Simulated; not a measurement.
Input file for the program:

Input:
```yaml
crystal:
  lattice:
    - [1.71244, -5.20702, 0.0]
    - [1.71244, 5.20702, 0.0]
    - [0.0, 0.0, 4.29788]
  atoms:
    - { symbol: Zr, position: [0.639, 0.361, 0.25] }
    - { symbol: Ag, position: [0.918, 0.082, 0.25] }
    - { symbol: Zr, position: [0.361, 0.639, 0.75] }
    - { symbol: Ag, position: [0.082, 0.918, 0.75] }
kpoints:
  mp_grid: { grid: [10, 10, 8] }
basis: { xc_grid: 2 }
hamiltonian:
  xc: pbe
  pseudopotentials: { kind: paw }
scf:
  occupations: { method: gaussian, width: 0.1 }
relax:
  f_tol: 0.02
  max_steps: 150
  cell: {}
output: { eigenvalues: true }
```

Output (shortened):

```
Pseudopotential: Zr, paw, valence charge 12
Pseudopotential: Ag, paw, valence charge 19
Functional definition: PBE
Crystal: 4 atoms, lattice volume = 76.646 Å³
Basis set: ecut = 420 eV, 1491 PW (Γ), exchange–correlation on 80×80×60 points (8 copies of the dense FFT grid, shifted against one another)
Bands: 38, of which v1, the nominal top of the filled ones, is band 31 counted from 1 (30 counted from 0)
Symmetry: 8 space group operations
Space group: Cmcm (ITA 63), of the structure as read, at distance tolerance 4.2e-5 Å
k-points: 155 of 800
SCF 1 converged in 6 iterations: F = -23548.127139 eV  dr2 = 3.83e-8
relax step   1: F+E_penalty+E_count = -23548.12713890 eV  Δ(F+E_penalty+E_count) = +0.000e0 eV  max|allowed force component| = 1.373e0 eV/Å  Δτ_max = 0.0000 Å  P = +12.591 GPa  Ω = 76.646 Å³  (6 SCF iters, dr2 threshold 1.00e-7 eV, accepted)
Crystal: 4 atoms, lattice volume = 85.841 Å³
Basis set: ecut = 420 eV, 1701 PW (Γ), exchange–correlation on 80×80×60 points (8 copies of the dense FFT grid, shifted against one another)
SCF 2 converged in 7 iterations: F = -23548.572096 eV  dr2 = 1.71e-7
relax step   2: F+E_penalty+E_count = -23548.57209557 eV  Δ(F+E_penalty+E_count) = -4.450e-1 eV  max|allowed force component| = 3.033e-1 eV/Å  Δτ_max = 0.1792 Å  P = -3.083 GPa  Ω = 85.841 Å³  energy of the carried Pulay correction = -2.447e-3 eV  (7 SCF …
Crystal: 4 atoms, lattice volume = 82.529 Å³
Basis set: ecut = 420 eV, 1649 PW (Γ), exchange–correlation on 80×80×60 points (8 copies of the dense FFT grid, shifted against one another)
SCF 3 converged in 7 iterations: F = -23548.702396 eV  dr2 = 7.40e-8
relax step   3: F+E_penalty+E_count = -23548.70239620 eV  Δ(F+E_penalty+E_count) = -1.303e-1 eV  max|allowed force component| = 1.802e-1 eV/Å  Δτ_max = 0.0718 Å  P = +0.145 GPa  Ω = 82.529 Å³  energy of the carried Pulay correction = -1.598e-3 eV  (7 SCF …
Crystal: 4 atoms, lattice volume = 80.674 Å³
Basis set: ecut = 420 eV, 1581 PW (Γ), exchange–correlation on 80×80×60 points (8 copies of the dense FFT grid, shifted against one another)
SCF 4 converged in 7 iterations: F = -23548.763846 eV  dr2 = 3.37e-8
relax step   4: F+E_penalty+E_count = -23548.76384620 eV  Δ(F+E_penalty+E_count) = -6.145e-2 eV  max|allowed force component| = 1.165e-1 eV/Å  Δτ_max = 0.0428 Å  P = +1.668 GPa  Ω = 80.674 Å³  energy of the carried Pulay correction = -1.107e-3 eV  (7 SCF …
Crystal: 4 atoms, lattice volume = 81.192 Å³
Basis set: ecut = 420 eV, 1593 PW (Γ), exchange–correlation on 80×80×60 points (8 copies of the dense FFT grid, shifted against one another)
the search or the solves at the SCF's close seem to have found levels that the self-consistency loop had missed (the run counts 1) …
SCF 5 converged in 6 iterations: F = -23548.784133 eV  dr2 = 2.17e-8
relax step   5: F+E_penalty+E_count = -23548.78413261 eV  Δ(F+E_penalty+E_count) = -2.029e-2 eV  max|allowed force component| = 3.535e-2 eV/Å  Δτ_max = 0.0072 Å  P = +0.570 GPa  Ω = 81.192 Å³  energy of the carried Pulay correction = -1.245e-3 eV  (6 SCF …
Crystal: 4 atoms, lattice volume = 81.104 Å³
Basis set: ecut = 420 eV, 1577 PW (Γ), exchange–correlation on 80×80×60 points (8 copies of the dense FFT grid, shifted against one another)
SCF 6 converged in 6 iterations: F = -23548.802351 eV  dr2 = 9.29e-8
relax step   6: F+E_penalty+E_count = -23548.80235083 eV  Δ(F+E_penalty+E_count) = -1.822e-2 eV  max|allowed force component| = 7.230e-2 eV/Å  Δτ_max = 0.0130 Å  P = -0.024 GPa  Ω = 81.104 Å³  energy of the carried Pulay correction = -1.222e-3 eV  (6 SCF …
Crystal: 4 atoms, lattice volume = 80.541 Å³
Basis set: ecut = 420 eV, 1563 PW (Γ), exchange–correlation on 80×80×60 points (8 copies of the dense FFT grid, shifted against one another)
SCF 7 converged in 7 iterations: F = -23548.771624 eV  dr2 = 3.03e-8
relax step   7: F+E_penalty+E_count = -23548.77162420 eV  Δ(F+E_penalty+E_count) = +3.073e-2 eV  max|allowed force component| = 6.359e-2 eV/Å  Δτ_max = 0.0201 Å  P = +0.278 GPa  Ω = 80.541 Å³  energy of the carried Pulay correction = -1.071e-3 eV  (7 SCF …
Crystal: 4 atoms, lattice volume = 81.479 Å³
the search or the solves at the SCF's close seem to have found levels that the self-consistency loop had missed (the run counts 2) …
SCF 8 converged in 9 iterations: F = -23548.818659 eV  dr2 = 2.73e-11
relax step   8: F+E_penalty+E_count = -23548.81865877 eV  Δ(F+E_penalty+E_count) = -1.631e-2 eV  max|allowed force component| = 3.490e-2 eV/Å  Δτ_max = 0.0302 Å  P = -0.715 GPa  Ω = 81.479 Å³  energy of the carried Pulay correction = -1.322e-3 eV  (9 SCF iters, accepted)
Crystal: 4 atoms, lattice volume = 80.256 Å³
Basis set: ecut = 420 eV, 1565 PW (Γ), exchange–correlation on 80×80×60 points (8 copies of the dense FFT grid, shifted against one another)
SCF 9 converged in 6 iterations: F = -23548.833314 eV  dr2 = 8.80e-8
relax step   9: F+E_penalty+E_count = -23548.83331432 eV  Δ(F+E_penalty+E_count) = -1.466e-2 eV  max|allowed force component| = 5.222e-2 eV/Å  Δτ_max = 0.0055 Å  P = +0.618 GPa  Ω = 80.256 Å³  energy of the carried Pulay correction = -9.947e-4 eV  (6 SCF …
Crystal: 4 atoms, lattice volume = 80.968 Å³
Basis set: ecut = 420 eV, 1573 PW (Γ), exchange–correlation on 80×80×60 points (8 copies of the dense FFT grid, shifted against one another)
SCF 10 converged in 6 iterations: F = -23548.834196 eV  dr2 = 3.92e-8
relax step  10: F+E_penalty+E_count = -23548.83419568 eV  Δ(F+E_penalty+E_count) = -8.814e-4 eV  max|allowed force component| = 1.549e-2 eV/Å  Δτ_max = 0.0069 Å  P = -0.317 GPa  Ω = 80.968 Å³  energy of the carried Pulay correction = -1.186e-3 eV  (6 SCF …
Crystal: 4 atoms, lattice volume = 80.748 Å³
SCF 11 converged in 6 iterations: F = -23548.834644 eV  dr2 = 5.53e-10
relax step  11: F+E_penalty+E_count = -23548.83464433 eV  Δ(F+E_penalty+E_count) = -4.487e-4 eV  max|allowed force component| = 1.910e-3 eV/Å  Δτ_max = 0.0023 Å  P = -0.006 GPa  Ω = 80.748 Å³  energy of the carried Pulay correction = -1.127e-3 eV  (6 SCF …
Crystal: 4 atoms, lattice volume = 80.748 Å³
Basis set: ecut = 420 eV, 1565 PW (Γ), exchange–correlation on 80×80×64 points (8 copies of the dense FFT grid, shifted against one another)
SCF 12 converged in 6 iterations: F = -23548.840816 eV  dr2 = 2.16e-11
relax step  12: F+E_penalty+E_count = -23548.84081617 eV  Δ(F+E_penalty+E_count) = -6.172e-3 eV  max|allowed force component| = 2.818e-3 eV/Å  Δτ_max = 0.0000 Å  P = +0.148 GPa  Ω = 80.748 Å³  stress off target by 2.45e-1 GPa  SCF on the basis re-selected at …
Crystal: 4 atoms, lattice volume = 80.796 Å³
Basis set: ecut = 420 eV, 1573 PW (Γ), exchange–correlation on 80×80×64 points (8 copies of the dense FFT grid, shifted against one another)
SCF 13 converged in 6 iterations: F = -23548.840982 eV  dr2 = 4.22e-9
relax step  13: F+E_penalty+E_count = -23548.84098173 eV  Δ(F+E_penalty+E_count) = -1.656e-4 eV  max|allowed force component| = 1.383e-2 eV/Å  Δτ_max = 0.0024 Å  P = +0.072 GPa  Ω = 80.796 Å³  energy of the carried Pulay correction = -1.580e-5 eV  (6 SCF …
Crystal: 4 atoms, lattice volume = 80.837 Å³
SCF 14 converged in 6 iterations: F = -23548.841034 eV  dr2 = 1.18e-9
relax step  14: F+E_penalty+E_count = -23548.84103389 eV  Δ(F+E_penalty+E_count) = -5.216e-5 eV  max|allowed force component| = 6.072e-3 eV/Å  Δτ_max = 0.0016 Å  P = +0.020 GPa  Ω = 80.837 Å³  energy of the carried Pulay correction = -2.528e-5 eV  (6 SCF …
Crystal: 4 atoms, lattice volume = 80.837 Å³
SCF 15 converged in 8 iterations: F = -23548.841059 eV  dr2 = 6.82e-16
relax step  15: F+E_penalty+E_count = -23548.84105882 eV  Δ(F+E_penalty+E_count) = -2.493e-5 eV  max|allowed force component| = 6.087e-3 eV/Å  Δτ_max = 0.0000 Å  P = +0.020 GPa  Ω = 80.837 Å³  stress off target by 2.43e-2 GPa  SCF on the basis re-selected at …
SCF converged after 8 iterations
Stability not checked: this state was not tested for a lower state beside it, because too few of the mixer's solves of this state at the end of the SCF gave a …
Free energy (F): -23548.841059 eV
Harris-Foulkes:  -23548.841059 eV  (|F-HF|=0.00e0)
Internal energy: -23548.819621 eV  (E = F + TS)
E sigma→0 (E₀):  -23548.830340 eV
Entropy (-TS):   -0.021438 eV (-5.359 meV/atom)
Fermi energy:    15.465262 eV
--- Per-component energies (eV) ---
  E_band       = -717.032574
  E_kinetic    = 1718.541281
  E_local      = -6661.278624  (includes V_loc(G=0)·N_el)
  E_nonlocal   = 316.645641
  E_hartree    = 2870.148831
  E_xc         = -694.018622
  E_vxc        = -853.031697  (∫ρ·V_xc dr)
  E_paw        = -13708.415673  (= ΣΔE_a)
  E_vpaw       = -978.207528  (= ΣTr[D̂ρ^β])
  E_aug_tail   = 0.000688  (compensation charges beyond the density's cutoff)
  E_ewald      = -7390.443145
  E_smearing   = -0.021438  (= −TS)
  E_closure    =  0.000000  (closes the sum)
  Σ components = -23548.841059   (vs F -23548.841059, Δ=0.00e0)
--- Forces (eV/Å), atoms counted from 1 ---
  atom   1  Zr     0.00000000    -0.00253066     0.00000000
  atom   2  Ag     0.00000000     0.00608663     0.00000000
  atom   3  Zr     0.00000000     0.00253066     0.00000000
  atom   4  Ag     0.00000000    -0.00608663     0.00000000
  max |Σ_I F_I| component: 8.67e-19 eV/Å
--- Stress (GPa, compression-positive) ---
        0.013806       0.000000       0.000000
        0.000000       0.024281       0.000000
        0.000000       0.000000       0.020876
  P = ⅓ Tr σ = 0.0197 GPa (0.197 kbar)
--- Band table (eV; the first three rows and the last of 155) ---
  k-point 0: bands = ["-76.9788", "-76.9733", "-40.4768", "-40.4362", "-40.4222", "-40.4149", "-40.3738", "-40.3672", "-33.4516", "-33.4131", "-11.6222", "-11.5894", "-11.4403", "-11.4017", "-10.8298", "-10.7780", "8.6475", "9.5856", "9.7004", "9.8717", …
  k-point 1: bands = ["-76.9786", "-76.9735", "-40.4759", "-40.4396", "-40.4200", "-40.4146", "-40.3736", "-40.3675", "-33.4501", "-33.4144", "-11.6254", "-11.5926", "-11.4355", "-11.4026", "-10.8279", "-10.7801", "8.7776", "9.6116", "9.6840", "9.7996", …
  k-point 2: bands = ["-76.9780", "-76.9741", "-40.4731", "-40.4467", "-40.4166", "-40.4139", "-40.3728", "-40.3682", "-33.4457", "-33.4184", "-11.6311", "-11.6016", "-11.4248", "-11.4043", "-10.8224", "-10.7858", "9.1313", "9.6166", "9.6997", "9.7768", …
  k-point 154: bands = ["-76.9760", "-76.9760", "-40.4623", "-40.4623", "-40.4131", "-40.4131", "-40.3705", "-40.3705", "-33.4314", "-33.4314", "-11.6395", "-11.6395", "-11.3997", "-11.3997", "-10.8042", "-10.8042", "9.6688", "9.6688", "9.8643", "9.8643", …
--- Relaxed structure (13 steps of the walk, 12 accepted, 2 SCFs on fresh bases) ---
  F+E_penalty+E_count = -23548.84105882 eV   max|allowed force component| = 6.087e-3 eV/Å   (the final SCF, on the basis selected at the relaxed cell)
  cell:  # Å, volume = 80.8372 Å³
    - [1.4589141528953948, -5.794363654372091, 0.0]
    - [1.4589141528953948, 5.794363654372091, 0.0]
    - [0.0, 0.0, 4.7812973723833245]
  atoms:
    - { symbol: Zr, position: [0.6634938598237535, 0.33650614017624647, 0.25] }
    - { symbol: Ag, position: [0.9296945420851961, 0.07030545791480391, 0.25] }
    - { symbol: Zr, position: [0.33650614017624647, 0.6634938598237535, 0.7500000000000001] }
    - { symbol: Ag, position: [0.07030545791480391, 0.9296945420851961, 0.7500000000000001] }
```

Cost: roughly 5 core-minutes on shared cores.

The start of the workflow was typed in or built on a structure type; neither database checked (COD, Materials Project) lists it. COD files the formula under space group No. 129. Whether it is the stable phase at ambient conditions was not checked. Symmetry was held in the PBE relaxation; its stability against distortions is not shown here. No spin polarisation was allowed. Scalar-relativistic: spin–orbit coupling is off unless named, which matters more the heavier the elements.

Potentials: the later of the program's two PAW sets.

The program is a plane-wave DFT code.
